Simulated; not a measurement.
# CdS with Na replacing Cd: gradients before and after relaxing the atoms

Start: a supercell of CdS (zinc blende type, F-43m) built from an entry of the Crystallography Open Database (COD), with all atoms left at the host's positions.

Space group F-43m (No. 216); a = 17.4990 Å.

```
site  Wyckoff  site symmetry       x       y       z
  Na       4a           -43m  0.0000  0.0000  0.0000
 Cd2      48h            ..m  0.1667  0.0000  0.1667
 Cd5      16e            .3m  0.3333  0.8333  0.1667
 Cd9      16e            .3m  0.6667  0.6667  0.3333
Cd15      24f           2.mm  0.5000  0.6667  0.5000
 S28      16e            .3m  0.0833  0.9167  0.0833
 S29      24g           2.mm  0.2500  0.9167  0.2500
 S33      48h            ..m  0.5833  0.7500  0.4167
 S41      16e            .3m  0.4167  0.5833  0.4167
 S54       4c           -43m  0.7500  0.2500  0.7500
```

One atom of each set is listed; the run and its k-mesh use a cell of 54 atoms with edges of 12.37, 12.37, 12.37 Å.

Computed with an electronic-structure code: DFT, PBE, plane waves and PAW, scalar-relativistic, 420 eV cutoff, Γ-centred 2×2×2 k-points, Fermi–Dirac smearing 0.01 eV, cell charge -1.

The largest force at the start is 0.60 eV/Å. Relaxing the ions at fixed cell moves them by 0.061 Å at most (atom 28, S) and 0.023 Å rms.

```csv
site,moved (Å),first shell before,first shell after,V_zz before (10²¹ V/m²),η before
Na,0.000,4 S at 2.53 Å,4 S at 2.59 Å,0.00,–
Cd2,0.030,4 S at 2.53 Å,4 S at 2.48–2.54 Å,-1.77,0.43
Cd5,0.011,4 S at 2.53 Å,4 S at 2.52–2.54 Å,0.43,0.00
Cd9,0.003,4 S at 2.53 Å,4 S at 2.52–2.53 Å,0.33,0.00
Cd15,0.013,4 S at 2.53 Å,4 S at 2.53 Å,-0.26,0.76
S28,0.061,"1 Na at 2.53 Å, 3 Cd at 2.53 Å","3 Cd at 2.48 Å, 1 Na at 2.59 Å",-8.29,0.00
S29,0.004,4 Cd at 2.53 Å,4 Cd at 2.52 Å,-1.04,0.25
S33,0.008,4 Cd at 2.53 Å,4 Cd at 2.52–2.54 Å,0.52,0.14
S41,0.000,4 Cd at 2.53 Å,4 Cd at 2.53–2.54 Å,-0.053,0.00
```

**Question.** How do the gradients change?

**Answer.** 

```csv
site,V_zz after,η after,change of V_zz
Na,0.00,–,0.00
Cd2,-3.19,0.49,-1.42
Cd5,0.74,0.00,+0.31
Cd9,0.47,0.00,+0.14
Cd15,-0.58,0.82,-0.32
S28,-8.49,0.00,-0.20
S29,-0.94,0.31,+0.10
S33,0.41,0.74,-0.11
S41,-0.13,0.00,-0.08
```

The largest change of V_zz is on Cd2, from -1.77 to -3.19. In per cent, |V_zz| changes by +80 on Cd, -22 to +2 on S (all sites that start above 0.5). Where |V_zz| stays above 0.1, η moves most on S33, from 0.14 to 0.74. Other sites without a gradient aren't listed.

The defect repeats with the cell of 54 atoms, so it feels its images: sites between two images don't show the values beside a lone defect, and zeros or small values of η there can come from the images' arrangement. A uniform background compensates the cell's charge. Without spin–orbit coupling (the program notes it for Cd) the gradients can shift by some per cent, and by up to a factor of two, as the program warns.
Before: The neighbours have not yet relaxed around the defect (largest force 0.60 eV/Å), so a real crystal will differ.
After: The relaxation keeps the site symmetry -43m of the start, so the impurity can't leave its site; a start off the site could end lower.

Cost: of two timed runs behind this (inputs of 54 atoms), the shorter needed 56 s of wall time and the longer 1.8 min, on 4 threads of Arm Neoverse V2. Launch command: `dft run input.yaml --threads 4 --pin off --max-ram 8192MiB --backend cpu --events-out ev --progress --plain --runs-dir out`. The machines were shared, and the program was a development build.
